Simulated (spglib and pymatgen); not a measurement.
# Mg2Ga5: a form to analyse

```yaml
crystal:
  lattice:
    - [-4.28687, 4.28687, 3.53085]
    - [4.28687, -4.28687, 3.53085]
    - [4.28687, 4.28687, -3.53085]
  atoms:
    - { symbol: Mg, position: [0.70094, 0.70094, 0.40188] }
    - { symbol: Mg, position: [0.29906, 0.29906, 0.59812] }
    - { symbol: Mg, position: [0.70094, 0.29906, 0.00000] }
    - { symbol: Mg, position: [0.29906, 0.70094, 0.00000] }
    - { symbol: Ga, position: [0.88452, 0.18212, 0.70240] }
    - { symbol: Ga, position: [0.11548, 0.81788, 0.29760] }
    - { symbol: Ga, position: [0.18212, 0.47972, 0.29760] }
    - { symbol: Ga, position: [0.81788, 0.52028, 0.70240] }
    - { symbol: Ga, position: [0.47972, 0.18212, 0.29760] }
    - { symbol: Ga, position: [0.52028, 0.81788, 0.70240] }
    - { symbol: Ga, position: [0.18212, 0.88452, 0.70240] }
    - { symbol: Ga, position: [0.81788, 0.11548, 0.29760] }
    - { symbol: Ga, position: [0.70578, 0.70578, 0.00000] }
    - { symbol: Ga, position: [0.29422, 0.29422, 0.00000] }
```

Compute the reciprocal basis b1, b2, b3 (a_i·b_j = 2π δ_ij).

rows in 1/Å:
```
0.0000  0.7328  0.8898
0.7328  0.0000  0.8898
0.7328  0.7328  0.0000
```

Zone volume 0.9557 Å⁻³.

How many irreducible k-points remain of a Γ-centred 4×4×4 mesh, with time reversal?

13 of 64.

The structure is the DFT-relaxed one (GGA, GGA+U or r2SCAN) of Materials Project entry mp-27668. Worked out with spglib and pymatgen to 0.01 Å.
